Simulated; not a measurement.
Mg$_{2}$Sn:
```
Mg2Sn
1.0
    0.00000     4.06863     4.06863
    4.06863     0.00000     4.06863
    4.06863     4.06863     0.00000
Sn Mg
2 4
Direct
  0.50000   0.50000   0.50000
  0.75000   0.75000   0.75000
  0.12500   0.12500   0.12500
  0.62500   0.12500   0.12500
  0.12500   0.12500   0.62500
  0.12500   0.62500   0.12500
```

Relaxed with LDA. Special points in fractions of this cell's reciprocal vectors: Γ (0.000, 0.000, 0.000); X (0.500, 0.000, 0.500); U (0.625, 0.250, 0.625); K (0.375, 0.375, 0.750); L (0.500, 0.500, 0.500); W (0.500, 0.250, 0.750).

Question: List the band energies nearest the Fermi level at these points for LDA in a plane-wave PAW code.

Answer: In eV from the Fermi level; about four levels below and three above (degenerate sets whole), none deeper than 8.9 eV; points with the same levels are listed once.

```tsv
k	below	above
Γ	-1.83 -1.83 -1.83 -1.03	0.84 0.84 0.84
X	-4.42 -4.42 -3.99 -3.99	1.11 1.11 1.67 1.67
U	-4.16 -3.72 -1.86 -0.47	0.01 0.50 1.54
L	-2.79 -2.79 -2.54 -1.59 -1.59	0.68 0.97 2.26 2.26
W	-1.63 -1.63 -1.60 -1.60	2.28 2.28 2.85 2.85
```

Space group Fd-3m (cubic Laves (MgCu2 type)). The workflow started from an entry of the Crystallography Open Database (COD), which files this formula under 2 space groups. This Laves cell is hypothetical: real Mg$_{2}$Sn is a semiconductor with the antifluorite structure (Fm-3m), so these levels are not those of the known compound. The LDA relaxation kept the symmetry of its start. At this level the phase is dynamically unstable (imaginary phonons). The volume moved by 74 % from the start of the relaxation. Scalar-relativistic: spin–orbit coupling is off unless named, which matters more the heavier the elements.

Potentials: the later of the program's two PAW sets.
